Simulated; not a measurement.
HfSiO4 (I4_1/amd), relaxed with PBE (plane waves, PAW): a = 6.647 Å, b = 6.647 Å, c = 6.015 Å, α = 90.00°, β = 90.00°, γ = 90.00°.

```
Item            Result
--------------  ------
gap (eV)          5.31
ΔH_f (eV/atom)   -3.12
```

Task: The same phase is relaxed and computed with r²SCAN in the same code. What are the cell and these values now?

Result: a = 6.5824 Å, b = 6.5824 Å, c = 5.9721 Å, α = 90.00°, β = 90.00°, γ = 90.00°.

- gap (eV): 6.00
- ΔH_f (eV/atom): -3.42

All cells were relaxed under the symmetry of their starts (and spin orders); stability against distortions was not tested throughout. Rows with no word on spin ran without spin polarisation. Spin–orbit coupling is left out wherever it is not named.

Potentials: the earlier of the program's two PAW sets.

The program is a plane-wave DFT code.

Formation energies count from the lowest solids of the elements computed at the same level, not from gases.
